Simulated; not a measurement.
An input:

Input:
```yaml
crystal:
  lattice:
    - [2.9516465785, 0.0, 0.0]
    - [0.0, 2.9516465785, 0.0]
    - [0.0, 0.0, 3.3778113188]
  atoms:
    - { symbol: Ti, position: [0.5, 0.5, 0.5] }
    - { symbol: Rh, position: [0.0, 0.0, 0.0] }
kpoints:
  mp_grid: { grid: [14, 14, 12] }
hamiltonian:
  xc: r2scan
  pseudopotentials: { kind: paw }
scf:
  occupations: { method: gaussian, width: 0.1 }
relax:
  f_tol: 0.01
  max_steps: 60
  cell: { stress_tol: 0.015 }
output: { eigenvalues: true }
```

**Question.** How many symmetry operations and irreducible k-points will the run report?

**Answer.** 16 operations, 252 of 2352 k-points.

**Question.** With a cutoff of 500 eV, how many plane waves at Γ?

**Answer.** 733.

It took around 90 core-seconds (rough) on shared server cores.

Space group P4/mmm (L1₀ or tetragonal B2). The first step of the workflow began from a Materials Project structure, measured or hypothetical; the Crystallography Open Database files this formula in space group No. 123, but the cells were not matched. Its standing as an ambient phase is unchecked. Symmetry was held in the r²SCAN relaxation; its stability against distortions is not shown here. No spin polarisation was allowed.

Potentials: the later of the program's two PAW sets.

The program is a plane-wave DFT code.
